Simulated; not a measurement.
ZnF2 (rutile, P4_2/mnm) at seven volumes, the unnamed program at the PBE level (PAW), shape and atoms relaxed at each. One row is withheld.

```json
[
 {"V (Å³/atom)": "11.099", "P (GPa)": "11.43", "gap on the k-mesh (eV)": "3.60"},
 {"V (Å³/atom)": "11.465", "P (GPa)": "6.90", "gap on the k-mesh (eV)": "3.56"},
 {"V (Å³/atom)": "11.831", "P (GPa)": "?", "gap on the k-mesh (eV)": "?"},
 {"V (Å³/atom)": "12.197", "P (GPa)": "0.00", "gap on the k-mesh (eV)": "3.53"},
 {"V (Å³/atom)": "12.563", "P (GPa)": "-2.49", "gap on the k-mesh (eV)": "3.49"},
 {"V (Å³/atom)": "12.929", "P (GPa)": "-4.36", "gap on the k-mesh (eV)": "3.47"},
 {"V (Å³/atom)": "13.295", "P (GPa)": "-5.58", "gap on the k-mesh (eV)": "3.47"}
]
```

Fit the shown pressures and predict the withheld one.

P = (3/2)B₀(x^(7/2) − x^(5/2))[1 + (3/4)(B′ − 4)(x − 1)] with x = (V₀/V)^(2/3). Least squares on the six rows gives V₀ = 12.193 Å³/atom, B₀ = 89.0 GPa, B′ = 6.88. At V = 11.831, x = 1.0203 and P = 2.97 GPa. The run itself gave 3.12 GPa.

Do the same for the gap.

A parabola in y = ln(V/V₀) gives E_g = 3.52 + (-0.7)y + (1)y² eV; at y = -0.0301 that is 3.54 eV. The run gave 3.54 eV.

The PBE relaxation kept the symmetry of its start.

Potentials: the later of the program's two PAW sets.
